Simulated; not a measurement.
VBiO4:
```xyz
12
Lattice="-2.5607 2.5607 5.8107 2.5607 -2.5607 5.8107 2.5607 2.5607 -5.8107" Properties=species:S:1:pos:R:3 pbc="T T T"
Bi     0.0000     2.5607     2.9054
Bi     0.0000     0.0000     0.0000
V      2.5607     0.0000     2.9054
V      0.0000     0.0000     5.8107
O      3.2729    -1.2751     3.8203
O      1.8484     1.2751     3.8203
O      1.2751     0.7123     6.7257
O      1.2856     1.8484     0.9150
O     -0.7123     1.2751     4.8957
O      3.2729     1.2856    -0.9150
O      1.2856    -0.7123     1.9904
O      3.8357     0.7123     1.9904
```

Relaxed with r²SCAN.

Task: Give charges and volumes of the independent atoms from Bader basins, with the unnamed program at the r²SCAN level (PAW).

Result: 

```json
[
 {"atom": "Bi1", "Bader charge (e)": "+2.13", "Bader volume (Å³)": "16.2"},
 {"atom": "V3", "Bader charge (e)": "+2.28", "Bader volume (Å³)": "7.1"},
 {"atom": "O5", "Bader charge (e)": "-1.10", "Bader volume (Å³)": "13.2"}
]
```

Space group I4_1/a. The cell was relaxed with r²SCAN under the symmetry of its start. The workflow began spin-polarised and lost its moments. No Hubbard U is applied. Spin–orbit coupling is left out wherever it is not named.

Potentials: the later of the program's two PAW sets.
